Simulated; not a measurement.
A geometry of FeNi away from equilibrium: step 8 of the relaxation of a relaxed FeNi cell squeezed uniformly to 70 % of its volume. Computed with PBEsol (plane waves to 420 eV, PAW, scalar-relativistic). Γ-centred k-mesh 15×15×10 on the run's cell (coarser than for final values), Fermi–Dirac smearing 0.05 eV.

```xyz
2
Lattice="2.4356 0.0000 0.0000 0.0000 2.4356 0.0000 0.0000 0.0000 3.4952" Properties=species:S:1:pos:R:3:forces:R:3 pbc="T T T" free_energy=-10253.916 pressure_GPa=8.6
Fe     0.0000     0.0000     0.0000    0.0000    0.0000    0.0000
Ni     1.2178     1.2178     1.7476    0.0000    0.0000    0.0000
```

Positions in Å, forces in eV/Å, free energy of the cell in eV (comparable only within this code, potentials and settings). Largest force: all forces are below 0.005 eV/Å; the geometry lies 0.01 eV/atom above the end of its relaxation.

Spin-polarised start, with parallel moments on Fe.

Spin state reached: ferromagnetic (net 1.57 μB/atom), from parallel starting moments; other spin orders were not run from this start.

The run could not lose the symmetry of its start.

All atoms sit on sites fixed by symmetry, so only the cell could relax.

The cell that was disturbed is our relaxation of an entry of Materials Project.
